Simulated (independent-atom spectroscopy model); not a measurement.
## KMg₃GaSi₃H₂O₁₂: neutron scattering length density

Material: KMg₃GaSi₃H₂O₁₂, density 2.937 g/cm³ (from a DFT-relaxed cell). Computed from tabulated neutron scattering lengths and cross sections; absorption goes as the wavelength, and magnetic scattering is left out.

Input settings:

```yaml
task: "neutron"
elements: ["K", "Mg", "Ga", "Si", "H", "O"]
counts: [1, 3, 1, 3, 2, 12]
density: 2.937   # g/cm^3
wavelength: 10.0   # A
hydrogen: "natural"
```

Wavelength 10 Å, hydrogen as the natural mixture.

```
Scattering length density                                : 3.91 × 10⁻⁶ Å⁻²
Critical q                                               : 0.0140 Å⁻¹
Absorption coefficient                                   : 0.133 cm⁻¹
Incoherent coefficient                                   : 0.620 cm⁻¹
N × coherent cross section (no crystal structure)        : 0.308 cm⁻¹
1/e length, absorption and incoherent                    : 13.3 mm
X-ray scattering length density at Cu Kα (rₑNΣf₁, Henke) : 24.6 × 10⁻⁶ Å⁻²
```
